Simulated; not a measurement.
A run. Input:

Input:
```yaml
crystal:
  lattice:
    - [0.0, 2.305, 2.305]
    - [2.305, 0.0, 2.305]
    - [2.305, 2.305, 0.0]
  atoms:
    - { symbol: O, position: [0.0, 0.0, 0.0] }
    - { symbol: Li, position: [0.25, 0.25, 0.25] }
    - { symbol: Li, position: [0.75, 0.75, 0.75] }
kpoints:
  mp_grid: { grid: [9, 9, 9] }
basis: { xc_grid: 2 }
hamiltonian:
  xc: pbe
  pseudopotentials: { kind: paw }
scf:
  occupations: { method: gaussian, width: 0.05 }
relax:
  f_tol: 0.02
  max_steps: 150
  cell: {}
output: { eigenvalues: true }
```

Output (shortened):

```
Pseudopotential: O, paw, valence charge 6
Pseudopotential: Li, paw, valence charge 3
Functional definition: PBE
Crystal: 3 atoms, lattice volume = 24.493 Å³
Basis set: ecut = 420 eV, 531 PW (Γ), exchange–correlation on 48×48×48 points (8 copies of the dense FFT grid, shifted against one another)
Bands: 10, of which v1, the nominal top of the filled ones, is band 6 counted from 1 (5 counted from 0)
Symmetry: 48 space group operations
Space group: Fm-3m (ITA 225), of the structure as read, at distance tolerance 2.9e-5 Å
k-points: 35 of 729
SCF 1 converged in 6 iterations: F = -979.861980 eV  dr2 = 2.44e-9
relax step   1: F+E_penalty+E_count = -979.86197986 eV  Δ(F+E_penalty+E_count) = +0.000e0 eV  max|allowed force component| = 2.467e-17 eV/Å  Δτ_max = 0.0000 Å  P = +0.847 GPa  Ω = 24.493 Å³  (6 SCF iters, dr2 threshold 1.00e-7 eV, accepted)
Crystal: 3 atoms, lattice volume = 24.574 Å³
SCF 2 converged in 6 iterations: F = -979.862086 eV  dr2 = 2.23e-14
relax step   2: F+E_penalty+E_count = -979.86208579 eV  Δ(F+E_penalty+E_count) = -1.059e-4 eV  max|allowed force component| = 1.665e-16 eV/Å  Δτ_max = 0.0000 Å  P = +0.560 GPa  Ω = 24.574 Å³  energy of the carried Pulay correction = -2.479e-4 eV  (6 SCF …
Crystal: 3 atoms, lattice volume = 24.733 Å³
SCF 3 converged in 6 iterations: F = -979.861879 eV  dr2 = 7.95e-14
relax step   3: F+E_penalty+E_count = -979.86187872 eV  Δ(F+E_penalty+E_count) = +2.071e-4 eV  max|allowed force component| = 5.243e-17 eV/Å  Δτ_max = 0.0000 Å  P = +0.005 GPa  Ω = 24.733 Å³  energy of the carried Pulay correction = -7.340e-4 eV  (6 SCF …
Crystal: 3 atoms, lattice volume = 24.733 Å³
SCF 4 converged in 6 iterations: F = -979.862779 eV  dr2 = 9.76e-13
relax step   4: F+E_penalty+E_count = -979.86277896 eV  Δ(F+E_penalty+E_count) = -9.002e-4 eV  max|allowed force component| = 6.939e-17 eV/Å  Δτ_max = 0.0000 Å  P = +0.058 GPa  Ω = 24.733 Å³  stress off target by 5.79e-2 GPa  SCF on the basis re-selected at …
Crystal: 3 atoms, lattice volume = 24.749 Å³
SCF 5 converged in 6 iterations: F = -979.862732 eV  dr2 = 7.50e-16
relax step   5: F+E_penalty+E_count = -979.86273231 eV  Δ(F+E_penalty+E_count) = +4.665e-5 eV  max|allowed force component| = 4.318e-17 eV/Å  Δτ_max = 0.0000 Å  P = +0.003 GPa  Ω = 24.749 Å³  energy of the carried Pulay correction = -4.979e-5 eV  (6 SCF …
Crystal: 3 atoms, lattice volume = 24.749 Å³
SCF 6 converged in 6 iterations: F = -979.862789 eV  dr2 = 5.17e-12
relax step   6: F+E_penalty+E_count = -979.86278897 eV  Δ(F+E_penalty+E_count) = -5.665e-5 eV  max|allowed force component| = 5.860e-17 eV/Å  Δτ_max = 0.0000 Å  P = +0.004 GPa  Ω = 24.749 Å³  stress off target by 4.35e-3 GPa  SCF on the basis re-selected at …
SCF converged after 6 iterations
Free energy (F): -979.862789 eV
Harris-Foulkes:  -979.862789 eV  (|F-HF|=1.36e-12)
Internal energy: -979.862789 eV  (E = F + TS)
E sigma→0 (E₀):  -979.862789 eV
Fermi energy:    5.443011 eV
--- Per-component energies (eV) ---
  E_band       = -174.062744
  E_kinetic    = 222.559139
  E_local      = -569.079849  (includes V_loc(G=0)·N_el)
  E_nonlocal   = -18.099027
  E_hartree    = 188.223728
  E_xc         = -97.535306
  E_vxc        = -124.819734  (∫ρ·V_xc dr)
  E_paw        = -200.209703  (= ΣΔE_a)
  E_vpaw       = -61.073383  (= ΣTr[D̂ρ^β])
  E_aug_tail   = 0.002613  (compensation charges beyond the density's cutoff)
  E_ewald      = -505.724384
  E_smearing   =  0.000000  (= −TS)
  E_closure    =  0.000000  (closes the sum)
  Σ components = -979.862789   (vs F -979.862789, Δ=0.00e0)
--- Forces (eV/Å), atoms counted from 1 ---
  atom   1  O      0.00000000     0.00000000     0.00000000
  atom   2  Li     0.00000000     0.00000000     0.00000000
  atom   3  Li     0.00000000     0.00000000     0.00000000
  max |Σ_I F_I| component: 6.48e-17 eV/Å
--- Stress (GPa, compression-positive) ---
        0.004348       0.000000       0.000000
        0.000000       0.004348       0.000000
        0.000000       0.000000       0.004348
  P = ⅓ Tr σ = 0.0043 GPa (0.043 kbar)
--- Band table (eV; the first three rows and the last of 35) ---
  k-point 0: bands = ["-40.0629", "-39.7377", "-12.5336", "2.9015", "2.9015", "2.9015", "8.1371", "14.8214", "14.8214", "14.8214"]
  k-point 1: bands = ["-40.0516", "-39.7461", "-12.5099", "2.4906", "2.8447", "2.8447", "8.4736", "14.8372", "14.9961", "14.9961"]
  k-point 2: bands = ["-40.0194", "-39.7707", "-12.4473", "1.5927", "2.7069", "2.7069", "9.3008", "14.6983", "15.2719", "15.2719"]
  k-point 34: bands = ["-39.8956", "-39.8707", "-12.2580", "0.9637", "1.4630", "1.5885", "10.0407", "13.4056", "16.8040", "16.9693"]
--- Relaxed structure (4 steps of the walk, 4 accepted, 2 SCFs on fresh bases) ---
  F+E_penalty+E_count = -979.86278897 eV   max|allowed force component| = 5.860e-17 eV/Å   (the final SCF, on the basis selected at the relaxed cell)
  cell:  # Å, volume = 24.7492 Å³
    - [0.0, 2.3130086667230487, 2.3130086667230487]
    - [2.3130086667230487, 0.0, 2.3130086667230487]
    - [2.3130086667230487, 2.3130086667230487, 0.0]
  atoms:
    - { symbol: O, position: [0.0, 0.0, 0.0] }
    - { symbol: Li, position: [0.25, 0.25, 0.25] }
    - { symbol: Li, position: [0.7500000000000001, 0.7500000000000001, 0.7500000000000001] }
```

Cost: about 6 core-seconds (a rough figure) on shared cores.

The PBE relaxation kept the symmetry of its start.

Potentials: the later of the program's two PAW sets.

The program is a plane-wave DFT code.
